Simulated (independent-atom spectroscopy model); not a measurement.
Simulated: angle-resolved photoelectron peak ratio of a uniform film on a substrate, with effective attenuation lengths from TPP-2M inelastic mean free paths (nominal band gaps) corrected for elastic scattering by the single-scattering albedo, Dirac-Hartree-Slater cross sections, magic-angle geometry in the dipole approximation. Angles are from the surface normal. Film AlN (3.02 g/cm³) on SrTiO₃ (5.12 g/cm³), photon energy 1253.6 eV, peaks N 1s (film) and O 1s (substrate).

Attenuation lengths: 1.88 nm for the film peak in the film, 1.63 nm for the substrate peak in the film and 1.25 nm in the substrate.

Problem. The model is R = R∞·[1 − exp(−d/(L_f cos θ))]/exp(−d/(L_s cos θ)), with L_f and L_s the lengths of the film and substrate peaks in the film, and R∞ = 0.8273 the ratio of the two bulk signals. How thick is the film?

```tsv
emission angle (°)	film/substrate ratio
0	16.4
10	17.2
20	20.2
30	27.0
40	43.5
45	61.1
50	94.9
55	170
```

Solution. d = 5.0 nm. At normal emission 1 − exp(−d/L_f) = 0.930 and exp(−d/L_s) = 0.0469, which gives R ≈ 16.4.
